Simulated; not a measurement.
ZnO (rock salt, Fm-3m) at seven volumes, PBE in a plane-wave PAW code, scaled uniformly. One row is withheld.

```
V (Å³/atom)  P (GPa)  gap on the k-mesh (eV)
-----------  -------  ----------------------
9.234          19.31                    1.22
9.538          11.78                    1.06
9.843           5.41                    0.91
10.147          0.01                    0.77
10.452         -4.56                    0.64
10.756         -8.43                    0.52
11.060             ?                       ?
```

**Question.** Fit the shown pressures and predict the withheld one.

**Answer.** P = (3/2)B₀(x^(7/2) − x^(5/2))[1 + (3/4)(B′ − 4)(x − 1)] with x = (V₀/V)^(2/3). Least squares on the six rows gives V₀ = 10.148 Å³/atom, B₀ = 165 GPa, B′ = 4.52. At V = 11.060, x = 0.9442 and P = -11.70 GPa. The run itself gave -11.71 GPa.

**Question.** Do the same for the gap.

**Answer.** A parabola in y = ln(V/V₀) gives E_g = 0.77 + (-4.5)y + (3)y² eV; at y = 0.0861 that is 0.41 eV. The run gave 0.41 eV.

This is a known high-pressure phase of the composition, computed here at zero temperature, from compression through zero pressure to tension. The PBE relaxation kept the symmetry of its start; its stability against distortions is not shown here.

Potentials: the later of the program's two PAW sets.
